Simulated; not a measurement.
In plane-wave PAW LDA, Co in the dhcp (α-La type) structure (P6_3/mmc) relaxes to a = 2.428 Å, c = 7.864 Å. Co on 2a has 12 nearest neighbours from 2.41 Å (cuboctahedral); Co on 2c has 12 nearest neighbours from 2.41 Å (anticuboctahedral).

Electronic character: metallic (no gap). The magnetic state found is ferromagnetic.

An equation-of-state fit gives a bulk modulus of 271 GPa.

The workflow started from a Materials Project entry (that database holds measured and hypothetical structures alike). Its sites differ from those of the usual phase in this space group: another stacking or structure type. The LDA relaxation kept the symmetry of its start; its stability against distortions is not shown here. Magnetic state: ferromagnetic, chosen from 5 collinear starts compared on coarse meshes (ties went to the first, and starts can fall back to one state), not a proven ground state. Axis ratios of metals converge slowly with the k-mesh, so a and c are less sure than the volume.

Potentials: the later of the program's two PAW sets.
